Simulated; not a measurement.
# In₂GaAs₃ and its competing phases

Level of theory: DFT PBE, scalar-relativistic, plane waves, PAW. Settings: cutoff 420 eV, Γ-centred meshes spaced at most about 0.3 Å⁻¹, and about 0.25 Å⁻¹ or finer for metals (2π included), Gaussian smearing. No spin polarisation.

The zero of energy is the elements' standard structures at the same level; no fitted shifts are applied.

These are static total energies at zero pressure. The reference form of As is held partly by dispersion forces, which this level lacks.

The competitors are the elements and 8 reference phases of this chemical system (from databases or known types: Ga3As, GaAs, In2GaAs3, In3As, In3Ga, InAs, InGa, InGaAs2), relaxed at the same level; other known phases may be missing.

The candidate was reached from: random cell.

```cif
data_structure
_symmetry_space_group_name_H-M 'P 1'
_symmetry_Int_Tables_number 1
_cell_length_a 6.3131
_cell_length_b 6.3131
_cell_length_c 6.3131
_cell_angle_alpha 54.218
_cell_angle_beta 54.218
_cell_angle_gamma 54.218
_cell_volume 153.91
loop_
_atom_site_label
_atom_site_type_symbol
_atom_site_fract_x
_atom_site_fract_y
_atom_site_fract_z
_atom_site_occupancy
In1 In 0.81595 0.81595 0.81595 1
In2 In 0.18405 0.18405 0.18405 1
Ga1 Ga 0.00000 0.00000 0.00000 1
As1 As 0.50000 0.50000 0.00000 1
As2 As 0.00000 0.50000 0.50000 1
As3 As 0.50000 0.00000 0.50000 1
```

Question: Into what would it decompose?

Answer: Its formation energy is 0.202 eV/atom. The lowest competing mixture at this composition is this:

```tsv
phase	space group	source	share of atoms	ΔE_f (eV/atom)
GaAs	F-43m (No. 216)	COD	0.3333	-0.352
InAs	F-43m (No. 216)	Materials Project	0.6667	-0.244
```

The mixture lies at -0.280 eV/atom, and the candidate lies 0.48 eV/atom above it. The candidate matches no cell in the subsets of the Crystallography Open Database and the Materials Project at hand. A phase this far over the hull is unlikely to be made.
